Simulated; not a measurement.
The cell whose phonons are given is a generated cell of Rh: the first start was made by placing the elements on the sites of a structure type, and the end was not matched to a known phase here, so it may be hypothetical. Known forms of Rh include space group No. 225.

Phonons of a relaxed structure of Rh by density-functional perturbation theory (low response-accuracy setting, no LO–TO term) at Γ and zone-boundary points with q components 0 or ½ of the primitive reciprocal vectors. Computed with r2SCAN (plane waves to 500 eV, PAW, scalar-relativistic). Γ-centred k-mesh 20×20×12, Fermi–Dirac smearing 0.05 eV. The values are rounded to 5 cm⁻¹; in metals and narrow-gap cells they move by 10 % and more with mesh and smearing.

```yaml
crystal:
  lattice:
    - [2.70212, 0.00000, 0.00000]
    - [-1.35106, 2.34010, 0.00000]
    - [0.00000, 0.00000, 4.35490]
  atoms:
    - { symbol: Rh, position: [0.66667, 0.33333, 0.75000] }
    - { symbol: Rh, position: [0.33333, 0.66667, 0.25000] }
```

Space group P6₃/mmc (No. 194), hcp (Mg type).

```
q            wavenumbers (cm⁻¹; i marks imaginary)
-----------  -------------------------------------
Γ                            0 (×3), 150 (×2), 240
M (½, 0, 0)           125, 140, 185, 205, 210, 235
A (0, 0, ½)                     105 (×4), 200 (×2)
L (½, 0, ½)           155 (×2), 165 (×2), 230 (×2)
```

**Question.** What do these wavenumbers say about the structure?

**Answer.** No instability shows at these points (nothing beyond 15i cm⁻¹, the threshold used here). Other wavevectors were not sampled, so this does not prove stability.

No spin polarisation in the result.
